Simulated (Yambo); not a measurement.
Yambo run on CdTe (wurtzite, space group P6_3mc, No. 186). The wavefunctions are norm-conserving PBE (stringent potentials; Quantum ESPRESSO, 120 Ry, scalar-relativistic) ones on a 3×3×2 mesh (44 occupied bands); a = 4.583 Å, b = 4.583 Å, c = 7.514 Å, α = 90.00°, β = 90.00°, γ = 120.00°.

Yambo input:

```
rim_cut
HF_and_locXC
RandQpts= 1000000
RandGvec= 1 Ry
EXXRLvcs= 120 Ry
VXCRLvcs= 480 Ry
% QPkrange
 1 | 1 | 44 | 45 |
 2 | 2 | 44 | 45 |
 5 | 5 | 44 | 45 |
 6 | 6 | 44 | 45 |
%
```

k points by index: 1 = Γ, 2 = A, 5 = K, 6 = H.

The o-*.hf file then holds:

```
#    K-point    Band    Eo [eV]    Ehf [eV]    Vxc [eV]    Vnlxc [eV]
#
    1    44    0.000000    -2.103764    -14.39603    -16.49980
    1    45    0.798664    4.724537    -12.04878    -8.122906
    2    44    -0.422628    -2.669642    -13.83609    -16.08311
    2    45    2.039622    6.105606    -11.54041    -7.474427
    5    44    -1.755188    -4.292567    -12.30165    -14.83903
    5    45    3.355297    6.757644    -8.334209    -4.931862
    6    44    -1.161765    -3.448093    -12.92040    -15.20673
    6    45    2.909478    6.897969    -11.16827    -7.179776
```
Exchange alone, without screening.

Spin-orbit coupling is not included.

Geometry relaxed with PBEsol.

This is not the ordinary phase of the substance; no match was found in the copy of COD used, and its stability was not checked.
